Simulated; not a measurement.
MoAs4Si2:
```yaml
crystal:
  lattice:
    - [3.58707, 0.00000, 0.00000]
    - [-1.79353, 3.10649, 0.00000]
    - [0.00000, 0.00000, 46.00000]
  atoms:
    - { symbol: As, position: [0.33333, 0.66667, 0.39347] }
    - { symbol: Si, position: [0.66667, 0.33333, 0.41717] }
    - { symbol: As, position: [0.66667, 0.33333, 0.46773] }
    - { symbol: Mo, position: [0.00000, 0.00000, 0.50000] }
    - { symbol: As, position: [0.66667, 0.33333, 0.53227] }
    - { symbol: Si, position: [0.66667, 0.33333, 0.58283] }
    - { symbol: As, position: [0.33333, 0.66667, 0.60653] }
```
The layer is periodic in x and y and isolated along z.

Relaxed with r²SCAN+D4. Special points in fractions of this cell's reciprocal vectors: Γ (0.000, 0.000, 0.000); M (0.500, 0.000, 0.000); K (0.333, 0.333, 0.000).

Question: List the band energies nearest the valence-band maximum at these points for DFT-r²SCAN+D4 with PAW potentials.

Answer: In eV from the valence-band maximum; about four levels below and three above (degenerate sets whole), none deeper than 8.9 eV; points with the same levels are listed once.

```csv
k,below,above
Γ,-0.88 -0.88 -0.82 -0.82 -0.23,2.79 2.79 2.91 2.91
M,-2.38 -1.39 -0.92 -0.78,1.43 1.59 1.63
K,-2.08 -2.03 -1.89 0.00,0.68 1.27 2.31
```

Space group P-6m2 (MA2Z4 (prismatic core, outer Z over the empty site)-type). The layer was typed in or built on a layer type; whether it exists free-standing was not checked. The r²SCAN+D4 relaxation kept the symmetry of its start; whether a distortion lowers the energy is not shown. The run is not spin-polarised. Scalar-relativistic: spin–orbit coupling is off unless named, which matters more the heavier the elements.

Potentials: the later of the program's two PAW sets.
